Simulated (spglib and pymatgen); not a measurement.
```cif
data_S12Zn12
_chemical_formula_sum 'Zn12 S12'
_space_group_name_H-M_alt 'R3m :H'
_space_group_IT_number 160
_space_group_name_Hall 'R 3 -2"'
_cell_length_a 3.80800
_cell_length_b 3.80800
_cell_length_c 37.37286
_cell_angle_alpha 90.000
_cell_angle_beta 90.000
_cell_angle_gamma 120.000
loop_
_atom_site_label
_atom_site_type_symbol
_atom_site_symmetry_multiplicity
_atom_site_Wyckoff_symbol
_atom_site_fract_x
_atom_site_fract_y
_atom_site_fract_z
_atom_site_occupancy
Zn1 Zn 3 a 0.00000 0.00000 0.58330 1
Zn2 Zn 3 a 0.00000 0.00000 0.99993 1
Zn3 Zn 3 a 0.00000 0.00000 0.41660 1
Zn4 Zn 3 a 0.00000 0.00000 0.16667 1
S1 S 3 a 0.00000 0.00000 0.35410 1
S2 S 3 a 0.00000 0.00000 0.10417 1
S3 S 3 a 0.00000 0.00000 0.52090 1
S4 S 3 a 0.00000 0.00000 0.93743 1
```

Task: Decompose the zone-centre vibrations into irreducible representations and say which are IR or Raman active.

Result: Point group 3m, 8 atoms in the primitive cell, 24 modes. Γ = 8A1 + 8E. Acoustic: A1 + E. IR active: 7A1 + 7E. Raman active: 7A1 + 7E. Silent: none. (Labels as in phonopy's character tables, standard setting.)

The structure is the DFT-relaxed one (GGA, GGA+U or r2SCAN) of Materials Project entry mp-555410. Worked out with spglib and pymatgen to 0.01 Å.
